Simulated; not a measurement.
According to r²SCAN in a plane-wave PAW code, F in the monoclinic phase (C2/c; F on 8f) relaxes to a = 5.098 Å, b = 3.393 Å, c = 6.586 Å, β = 90.6°.

The Kohn–Sham gap is 3.97 eV (direct). The valence maximum lies at Γ and the conduction minimum at Γ.

The r²SCAN relaxation kept the symmetry of its start. The substance is a gas or liquid at ambient conditions; this is its low-temperature solid. A crystal of weakly bound molecules computed without a dispersion correction: the cell and the soft elastic constants depend strongly on that.

Potentials: the later of the program's two PAW sets.
